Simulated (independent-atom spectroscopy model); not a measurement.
X-ray reflectivity of Al / GaAs / BaTiO₃ / Al₂O₃ / Si

Calculated: specular X-ray reflectivity by Parratt recursion with Névot-Croce roughness and Henke factors; no beam divergence or background; θ is the grazing angle of incidence, not 2θ. Photon energy 17479.3 eV; layers from the top.

```csv
layer,density (g/cm³),thickness (nm),roughness of its top (nm)
Al,2.36,10.7,0.49
GaAs,5.21,2.56,0.35
BaTiO₃,5.21,47.2,0.53
Al₂O₃,3.44,4.21,0.7
Si,2.33,substrate,0.61
```

(θ (°), log₁₀ R): (0.060, 0.00), (0.070, 0.00), (0.080, -0.01), (0.090, -0.01), (0.100, -0.01), (0.110, -0.02), (0.120, -0.04), (0.130, -0.09), (0.140, -0.27), (0.150, -1.25), (0.160, -1.37), (0.170, -1.38), (0.180, -1.40), (0.190, -1.70), (0.200, -1.44), (0.210, -1.80), (0.220, -1.77), (0.230, -1.82), (0.240, -2.11), (0.250, -2.22), (0.260, -2.36), (0.270, -2.62), (0.280, -3.06), (0.290, -3.44), (0.300, -3.61), (0.310, -3.76), (0.320, -3.58), (0.330, -3.97), (0.340, -3.11), (0.350, -2.86), (0.360, -3.20), (0.370, -3.04), (0.380, -2.74), (0.390, -2.98), (0.400, -3.28), (0.410, -2.90), (0.420, -3.01), (0.430, -3.69), (0.440, -3.39), (0.450, -3.30), (0.460, -3.97), (0.470, -4.77), (0.480, -4.05), (0.490, -4.11), (0.500, -4.07), (0.510, -4.68), (0.520, -4.33), (0.530, -3.67), (0.540, -3.76), (0.550, -4.16), (0.560, -3.70), (0.570, -3.60), (0.580, -3.94), (0.590, -3.98), (0.600, -3.77), (0.610, -3.98), (0.620, -4.39), (0.630, -4.27), (0.640, -4.35), (0.650, -4.93)

The reflectivity stays below one half from 0.15° on. Away from its ends the grid shows 13 minima deeper than 0.02 in log₁₀ R, and log₁₀ R is -4.9 at 0.65°. Above the critical angle this step would barely resolve the fastest fringes.
